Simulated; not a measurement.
**HSE06 gap against r²SCAN gap: a fit and a prediction**

The table holds r²SCAN gap and HSE06 gap of 6 crystals, one entry left out.

Methods, by column: the r²SCAN gap: r²SCAN, on the r²SCAN cell; the HSE06 gap: HSE06, on the r²SCAN cell.

Runs started from generated or typed cells of the structure named: Si; ZnSiP2. Whether these are the forms stable at ambient conditions was not checked: K4OBr2 (I4/mmm, tI14); Rb2NaYF6 (Fm-3m, cF40); K2MgH4 (I4/mmm, tI14). No claim is made that these are known or stable phases: LiNbO3 (R-3c, hR10). Over 15 meV/atom above the lowest phase of their formula at hand: LiNbO3 (R-3c, hR10) (32 meV/atom, r²SCAN). Spin–orbit coupling is left out unless named; it moves the gap of K4OBr2 (I4/mmm, tI14), LiNbO3 (R-3c, hR10), Rb2NaYF6 (Fm-3m, cF40) by under 0.05 eV.

```csv
crystal,r²SCAN gap (eV),HSE06 gap (eV)
"K4OBr2 (I4/mmm, tI14)",1.41,2.19
"LiNbO3 (R-3c, hR10)",2.97,___
Si (diamond type),0.77,1.14
ZnSiP2 (chalcopyrite),1.55,1.98
"Rb2NaYF6 (Fm-3m, cF40)",7.60,8.85
"K2MgH4 (I4/mmm, tI14)",4.03,4.51
```

**Question.** Use the 5 complete rows to fit a straight line of HSE06 gap on r²SCAN gap, then estimate HSE06 gap for LiNbO3 (R-3c, hR10).

**Answer.** Means: x̄ = 3.072, ȳ = 3.734. Sums of products about the means: Sxx = 31.8, Sxy = 35.12. Slope k = 35.12/31.8 = 1.10; intercept c = 3.734 − (1.10) × 3.072 = 0.355; r² = 1.00. For LiNbO3 (R-3c, hR10), x = 2.97, so y = 0.355 + (1.10) × 2.97 = 3.622, or 3.62 eV.

Check against the run. The calculation gives 3.94 eV, 9 % above the estimate. The fitted rows scatter by 0.25 eV (standard error of the fit), so this miss is up to twice the scatter; the row farthest from the line is K4OBr2 (I4/mmm, tI14). The usual reason for the trend: both levels see the same bonding; the dearer one adds an opening that grows slowly with the gap. The line is a summary of these rows, no law.

Where several phases of a formula are at hand, those over 0.1 eV/atom above the lowest were not drawn (by r²SCAN where it compared them, else by the largest value; a layered or molecular lowest phase counts only with a dispersion term); other phases could lie lower still. Crystals of Pb, Bi, Tl or Hg, those whose gap spin–orbit coupling moves by over 0.3 eV, and those of Te, I or Sb with no such test at hand were not drawn. The rows are a sample with a lean to familiar crystals, kept because the fitted rows follow a line with r² over 0.75 in the expected sense, which many samples do not; the withheld row is never an end of the range. Limits of the draw: first gap over 0.2 eV; no magnets, V to Ni, Ru, Rh, Os or Ir; no unfamiliar magnets, and cubic perovskites only if shown or known to be stable. As a rule kept out of such tables: 4f compounds, open-shell compounds run without a Hubbard term, cells found unstable in the tests at hand, cells close to a higher symmetry, and runs set to a pressure or over 12 % in volume from the crystal's fullest run.
